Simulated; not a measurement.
SiSe2:
```xyz
6
Lattice="-2.9937 4.8729 2.9239 2.9937 -4.8729 2.9239 2.9937 4.8729 -2.9239" Properties=species:S:1:pos:R:3 pbc="T T T"
Se     1.7161     3.6750     2.9239
Se     1.2775    -1.1979     2.9239
Se     1.7161     6.0708     0.0000
Se     1.2775     1.1979     0.0000
Si     0.0000     0.0000     4.3858
Si     0.0000     0.0000     1.4619
```

Relaxed with r²SCAN+D4.

Problem. Map the electron localisation function on the plane through (0.877, 0.787, 0.664) spanned by u = [1, 0, 1] and v = [0, 1, 1] in lattice vectors, from r²SCAN+D4 (plane waves, PAW).

Solution. x is the fraction of u, y of v (the angle between them is 90°; rows are the nearest grid lines); atoms in the plane: Se at (0.00, 0.00), Se at (0.50, 0.93), Se at (0.75, 0.50), Se at (0.25, 0.43).
```
y \ x   0.000  0.100  0.175  0.275  0.375  0.450  0.550  0.625  0.725  0.825  0.900   1.00
------  -----  -----  -----  -----  -----  -----  -----  -----  -----  -----  -----  -----
1.00    0.095  0.729  0.310  0.012  0.811  0.809  0.811  0.768  0.025  0.504  0.883  0.095
0.933   0.532  0.814  0.382  0.014  0.867  0.671  0.527  0.685  0.037  0.232  0.859  0.532
0.833   0.880  0.818  0.096  0.013  0.853  0.833  0.602  0.463  0.091  0.027  0.629  0.880
0.767   0.808  0.358  0.019  0.023  0.616  0.803  0.578  0.289  0.310  0.160  0.081  0.808
0.700   0.249  0.024  0.220  0.369  0.077  0.632  0.387  0.246  0.587  0.703  0.043  0.249
0.600   0.008  0.361  0.870  0.858  0.170  0.050  0.117  0.468  0.579  0.872  0.647  0.008
0.533   0.008  0.655  0.870  0.834  0.690  0.018  0.122  0.625  0.169  0.878  0.776  0.008
0.467   0.012  0.631  0.791  0.466  0.839  0.040  0.161  0.737  0.302  0.868  0.713  0.012
0.400   0.023  0.504  0.663  0.383  0.869  0.081  0.127  0.795  0.820  0.855  0.369  0.023
0.300   0.196  0.257  0.577  0.791  0.767  0.023  0.016  0.456  0.873  0.592  0.032  0.196
0.233   0.539  0.236  0.428  0.723  0.232  0.041  0.087  0.033  0.629  0.059  0.227  0.539
0.167   0.695  0.383  0.215  0.445  0.034  0.532  0.746  0.079  0.045  0.039  0.770  0.695
0.0667  0.352  0.614  0.196  0.030  0.518  0.858  0.887  0.751  0.012  0.472  0.883  0.352
0.000   0.095  0.729  0.310  0.012  0.811  0.809  0.811  0.768  0.025  0.504  0.883  0.095
```

The density is the valence pseudo-density with augmentation charge, so density and ELF within about 1 Å of a nucleus are not all-electron values.

Space group Ibam. The r²SCAN+D4 relaxation kept the symmetry of its start; of distortions, only those at the zone centre were tested.

Potentials: the later of the program's two PAW sets.
